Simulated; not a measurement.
Data sheet: Te₂Mo (DFT)

Te$_{2}$Mo:
```yaml
crystal:
  lattice:
    - [6.03854, 0.00000, 0.00000]
    - [0.00000, 6.83870, 0.00000]
    - [0.00000, 0.00000, 3.50533]
  atoms:
    - { symbol: Mo, position: [0.00000, 0.00000, 0.00000] }
    - { symbol: Mo, position: [0.50000, 0.50000, 0.50000] }
    - { symbol: Te, position: [0.19530, 0.35411, 0.00000] }
    - { symbol: Te, position: [0.69530, 0.14589, 0.50000] }
    - { symbol: Te, position: [0.30470, 0.85411, 0.50000] }
    - { symbol: Te, position: [0.80470, 0.64589, 0.00000] }
```

Space group Pnnm (No. 58); conventional cell a = 6.0385 Å, b = 6.8387 Å, c = 3.5053 Å, α = β = γ = 90.00°.

Method: the unnamed program at the PBE level (PAW). Geometry: relaxed at this level of theory. Other levels are named where they apply.

### Cell and energy

* **Volume per atom**: 24.13 Å³
* **Density**: 8.06 g/cm³
* **Formation energy from the elements (no fitted shifts)**: -0.089 eV/atom

### Electronic structure

- Electronic character: metallic (no gap)
- Density of states at the Fermi level: 0.18 states/eV per atom (mean over ±0.08 eV)

### Mechanics

- Bulk modulus (Birch–Murnaghan fit): 879 kbar
- Pressure derivative B′: 5.1

The cell is a constructed one: a structure type filled with these elements; neither database checked (COD, Materials Project) lists it. It is not the phase usual at ambient conditions (space group No. 194). The PBE relaxation kept the symmetry of its start; its stability against distortions is not shown here. The run is not spin-polarised. The references are the lowest solids computed at this level, not always the standard phases. Spin–orbit coupling is left out wherever it is not named.

Potentials: the later of the program's two PAW sets.
